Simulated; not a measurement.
CaTiO₃:
```yaml
crystal:
  lattice:
    - [3.88216, 0.00000, 0.00000]
    - [0.00000, 3.88216, 0.00000]
    - [0.00000, 0.00000, 3.88216]
  atoms:
    - { symbol: Ca, position: [0.00000, 0.00000, 0.00000] }
    - { symbol: Ti, position: [0.50000, 0.50000, 0.50000] }
    - { symbol: O, position: [0.00000, 0.50000, 0.50000] }
    - { symbol: O, position: [0.50000, 0.50000, 0.00000] }
    - { symbol: O, position: [0.50000, 0.00000, 0.50000] }
```

x, y and z are the axes in which the lattice vectors are written.

### Question
Give the high-frequency dielectric tensor and the Born effective charge tensors of the independent atoms from DFPT, PBE (plane waves, PAW).

### Answer

ε∞:
```
6.25  0.00  0.00
0.00  6.25  0.00
0.00  0.00  6.25
```
Z* of atom 1 (Ca), rows: field, columns: displacement, in e:
```
2.58  0.00  0.00
0.00  2.58  0.00
0.00  0.00  2.58
```
Z* of atom 2 (Ti), rows: field, columns: displacement, in e:
```
7.27  0.00  0.00
0.00  7.27  0.00
0.00  0.00  7.27
```
Z* of atom 3 (O), rows: field, columns: displacement, in e:
```
-5.84   0.00   0.00
 0.00  -2.01   0.00
 0.00   0.00  -2.01
```

Static charges for comparison (Bader): Ca1 +1.61, Ti2 +2.25, O3 -1.29 e. Born charges measure polarisation by displacement and can exceed these by far.

Space group Pm-3m (cubic perovskite). The cell is a constructed one: a structure type filled with these elements; the Crystallography Open Database files this formula in space group No. 221, but the cells were not matched. Its standing as an ambient phase is unchecked. Symmetry was held in the PBE relaxation. At this level the phase is dynamically unstable (imaginary phonons). No spin polarisation was allowed.

Potentials: the later of the program's two PAW sets.
